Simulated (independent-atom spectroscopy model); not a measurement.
# X-ray fluorescence of Mn₂V₂O₇

Material: Mn₂V₂O₇, density 3.803 g/cm³ (from a cell in the Crystallography Open Database). Simulated primary fluorescence of a thick homogeneous sample (Sherman equation, xraylib cascade cross sections); no secondary enhancement or detector response. Only a fixed set of main lines is modelled (Kα, Kβ; from Sc Lℓ, Lη, Lα, Lβ1-4,6,15, Lγ1-3; from Gd Mα and Mβ, which are rough), and Siegbahn partners within 80 eV are merged at their weighted mean. Lines under 1 keV or 0.3 % are left out.

Conditions: 40 keV photons, incidence 60°, take-off 40° from the surface.

```
energy (keV)  assignment  relative intensity  depth (μm)
       4.950     V Kα1,2               100.0          19
       5.427     V Kβ1,3                17.0          24
       5.895    Mn Kα1,2                83.3         8.8
       6.490    Mn Kβ1,3                14.2          11
```

The depth is the 1/e sampling depth of each line in this geometry.

Problem. How do the shares of the listed intensity compare with the atomic fractions?

Solution. V: 54.5 % of the intensity, 18.2 % of the atoms; Mn: 45.5 % of the intensity, 18.2 % of the atoms. Excitation, fluorescence yield and absorption in the matrix differ from line to line. No peak is listed for O (not excited, outside the range or under the cut).
